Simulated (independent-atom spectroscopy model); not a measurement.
## Electron backscattering and penetration of BiSeBr

Material: BiSeBr, density 6.217 g/cm³ (from a DFT-relaxed cell). Monte Carlo simulation with 6000 electron tracks, free-atom Dirac elastic cross sections and the Joy-Luo stopping power; no straggling, secondaries or channelling.

Input settings:

```yaml
task: "sem"
elements: ["Bi", "Se", "Br"]
counts: [1, 1, 1]
density: 6.217   # g/cm^3
beam_energy: [3, 20, 50]   # keV
tilt: 0   # deg
```

Beam tilt 0° from the normal.

| beam (keV) | backscatter coefficient | mean exit energy / beam energy | depth holding 99 % of tracks (nm) | median deposition depth (nm) | radius holding 90 % of exits (nm) |
| --- | --- | --- | --- | --- | --- |
| 3 | 0.39 | 0.72 | 95 | 28 | 44 |
| 20 | 0.43 | 0.75 | 1600 | 460 | 840 |
| 50 | 0.44 | 0.76 | 7000 | 2000 | 3600 |

Run: 2.0 s of CPU time on 1 thread of Intel(R) Xeon(R) Processor @ 2.60GHz (shared host), peak memory 0.87 GiB.
